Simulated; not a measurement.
Relaxed candidate structures of TaN:

A. Cmcm (No. 63), oS8; a = 3.1049 Å, b = 10.3516 Å, c = 2.9414 Å, α = 90.00°, β = 90.00°, γ = 90.00°; Ta 4c (0.000, 0.649, 0.250); N 4c (0.000, 0.138, 0.750); non-magnetic

B. Immm (No. 71), oI8; a = 2.8730 Å, b = 3.4999 Å, c = 9.7440 Å, α = 90.00°, β = 90.00°, γ = 90.00°; N 4h (0.000, 0.196, 0.500); Ta 4i (0.000, 0.000, 0.138); non-magnetic

C. P-6m2 (No. 187), hP2, AFLOW prototype AB_hP2_187_d_a (B_h, as in WC); a = b = 2.936 Å, c = 2.885 Å, α = β = 90.00°, γ = 120.00°; Ta 1a (0.000, 0.000, 0.000); N 1f (0.667, 0.333, 0.500); non-magnetic

Q: Rank these by energy per atom (lowest first), as r2SCAN (plane waves to 500 eV, PAW, scalar-relativistic) gives it.

A: C (reference, the lowest among the structures calculated here), A (+0.46 eV/atom), B (+1.24 eV/atom)

1 run with a doubtful electronic state, a coarser numerical grid, an end not at rest or a source that can't be used is left out. 1 generated cell of layers, chains or molecules, poorly bound without dispersion, is left out. Each run could gain symmetry but not lose that of its start, so entries can be saddle points. From databases, or of a type measured for this composition: P-6m2, hP2, AFLOW prototype AB_hP2_187_d_a (B_h, as in WC), non-magnetic; the others are generated cells (placed on structure types, drawn at random, substituted or restacked) that were not matched to a known phase here. Each structure is listed in the lowest spin state found for it. Energies are at zero temperature and pressure, without zero-point motion. No spin polarisation in the result.
